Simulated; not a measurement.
NaGa4:
```xyz
5
Lattice="-2.1373 2.1373 5.6689 2.1373 -2.1373 5.6689 2.1373 2.1373 -5.6689" Properties=species:S:1:pos:R:3 pbc="T T T"
Ga     0.0000     2.1373     2.8344
Ga     2.1373     0.0000     2.8344
Na     0.0000     0.0000     0.0000
Ga     0.0000     0.0000     4.4145
Ga     0.0000     0.0000     6.9232
```

Relaxed with PBE. Special points in fractions of this cell's reciprocal vectors: Γ (0.000, 0.000, 0.000); X (0.000, 0.000, 0.500); P (0.250, 0.250, 0.250); N (0.000, 0.500, 0.000); M (0.500, 0.500, -0.500); S (0.286, 0.714, -0.286); S0 (-0.286, 0.286, 0.286); R (-0.071, 0.071, 0.500); G (0.500, 0.500, -0.071).

**Question.** List the band energies nearest the Fermi level at these points for plane-wave PAW PBE.

**Answer.** In eV from the Fermi level; about four levels below and three above (degenerate sets whole), none deeper than 8.9 eV; points with the same levels are listed once.

```json
[
 {"k": "Γ", "below": "-4.78 -1.99 -1.46 -1.46", "above": "1.02 1.02 1.73"},
 {"k": "X", "below": "-5.71 -2.82 -2.42 -0.92", "above": "0.74 1.42 2.09"},
 {"k": "P", "below": "-5.72 -2.76 -1.82 -1.82", "above": "0.30 3.04 3.04"},
 {"k": "N", "below": "-5.08 -3.67 -0.47 -0.04", "above": "0.59 0.62 1.43"},
 {"k": "M", "below": "-2.10 -1.87 -1.87 -0.30", "above": "0.92 1.17 2.96 2.96"},
 {"k": "S", "below": "-5.53 -2.39 -1.35 -0.47", "above": "0.73 1.17 2.05"},
 {"k": "R", "below": "-4.58 -3.18 -1.98 -0.83", "above": "0.82 1.48 2.29"}
]
```

Space group I4/mmm. The workflow started from an entry of the Crystallography Open Database (COD). Whether it is the stable phase at ambient conditions was not checked. The cell was relaxed with PBE under the symmetry of its start; whether a distortion lowers the energy is not shown. Scalar-relativistic: spin–orbit coupling is off unless named, which matters more the heavier the elements.

Potentials: the later of the program's two PAW sets.
